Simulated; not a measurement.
The relaxed structure here is a generated cell of Si: the first start was made by placing the elements on the sites of a structure type, and the end was not matched to a known phase here, so it may be hypothetical. Known forms of Si include space group No. 227.

One stationary structure of Si. The numbers are results of PBEsol (plane waves to 420 eV, PAW, scalar-relativistic), not measurements.

```xyz
1
Lattice="2.5146 0.0000 0.0000 0.0000 2.5146 0.0000 0.0000 0.0000 2.5146" Properties=species:S:1:pos:R:3 pbc="T T T"
Si     0.0000     0.0000     0.0000
```

Find the space group and the Wyckoff positions (tolerance 0.01 Å).

Space group Pm-3m (No. 221); a = b = c = 2.5146 Å, α = β = γ = 90.00°

```csv
atom,site,symmetry,x,y,z
Si,1a,m-3m,0.0000,0.0000,0.0000
```

This is the simple cubic type.

Give the shortest distances between elements (the closest pairs, up to four, under 3.6 Å).

Si–Si 2.51 Å.

The volume per atom comes out as 15.90 Å³. The band gap is zero (metallic). The density of states at the Fermi level is about 0.51 states/eV/atom (0.05 eV Fermi–Dirac broadening, 18×18×18 k-mesh).

No spin polarisation in the result.

The run could not lose the symmetry of its start: the end is stationary, and may be a saddle point rather than a minimum.
